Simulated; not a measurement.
**Is this Cd3Te stable against decomposition?**

Level of theory: DFT PBE, scalar-relativistic, plane waves, PAW. Settings: cutoff 420 eV, Γ-centred meshes spaced at most about 0.3 Å⁻¹, and about 0.25 Å⁻¹ or finer for metals (2π included), Gaussian smearing. No spin polarisation.

Energies over the elements count from the elements' standard structures at the same level, with no fitted energy shifts.

These are static total energies at zero pressure. These runs have no spin–orbit coupling, which can matter for Te. The reference form of Te is held partly by dispersion forces, which this level lacks.

The competitors are the elements and 2 reference phases of this chemical system (from databases or known types: CdTe, CdTe2), relaxed at the same level; other known phases may be missing.

The candidate was reached from: Sb3Au type (Im-3m).

```cif
data_structure
_symmetry_space_group_name_H-M 'Im-3m'
_symmetry_Int_Tables_number 229
_cell_length_a 6.1479
_cell_length_b 6.1479
_cell_length_c 6.1479
_cell_angle_alpha 90.000
_cell_angle_beta 90.000
_cell_angle_gamma 90.000
_cell_volume 232.37
loop_
_atom_site_label
_atom_site_type_symbol
_atom_site_symmetry_multiplicity
_atom_site_Wyckoff_symbol
_atom_site_fract_x
_atom_site_fract_y
_atom_site_fract_z
_atom_site_occupancy
Cd1 Cd 6 b 0.50000 0.00000 0.00000 1
Te1 Te 2 a 0.00000 0.00000 0.00000 1
```

**Question.** Into what would it decompose?

**Answer.** Its formation energy is 0.047 eV/atom. The lowest competing mixture at this composition is this:

```csv
phase,space group,source,share of atoms,ΔE_f (eV/atom)
Cd,-,element,0.5000,-0.0060
CdTe,F-43m (No. 216),COD,0.5000,-0.464
```

The lowest database cell of Cd (-0.0060) lies slightly below the reference, hence the non-zero entry.

The mixture lies at -0.235 eV/atom, and the candidate lies 0.28 eV/atom above it. The candidate matches no cell in the subsets of the Crystallography Open Database and the Materials Project at hand. A phase this far over the hull is unlikely to be made.
